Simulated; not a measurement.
Relaxed CaTiO3 (cubic perovskite):

```
CaTiO3
1.0
    3.84142     0.00000     0.00000
    0.00000     3.84142     0.00000
    0.00000     0.00000     3.84142
Ca Ti O
1 1 3
Direct
  0.00000   0.00000   0.00000
  0.50000   0.50000   0.50000
  0.00000   0.50000   0.50000
  0.50000   0.50000   0.00000
  0.50000   0.00000   0.50000
```

Scan: atom 5 (O, nearest neighbour Ti at 1.921 Å; its periodic images, 3.8 Å or more away, move with it) is displaced along Cartesian [111], direction (0.577, 0.577, 0.577) in Cartesian axes, by s. The other atoms stay.

Computed with PBEsol (plane waves to 420 eV, PAW, scalar-relativistic). k mesh 7×7×7 (Γ-centred), Fermi-Dirac smearing 0.05 eV. Energies are smeared free energies. F∥ is the force on the atom along that direction. CaTiO3 is run without spin polarisation. CaTiO3 was relaxed with its symmetry unable to fall. The PAW data are the program's earlier set. This is a high-temperature form of CaTiO3. The zero of ΔE is the undisplaced structure.

Predict the ΔE (meV/cell) and F∥ (eV/Å) at s (Å) = -0.380, -0.304, -0.228, -0.152, 0.076, 0.228, 0.304, 0.380.


| s (Å) | ΔE (meV/cell) | F∥ (eV/Å) |
|---|---|---|
| -0.380 | 535 | 2.987 |
| -0.304 | 335 | 2.299 |
| -0.228 | 184 | 1.663 |
| -0.152 | 81 | 1.076 |
| 0.076 | 20 | -0.527 |
| 0.228 | 184 | -1.663 |
| 0.304 | 335 | -2.299 |
| 0.380 | 535 | -2.987 |

(For displaced atoms, the force is minus the slope of the energy, and its curvature is a force constant, which sets phonon frequencies.)
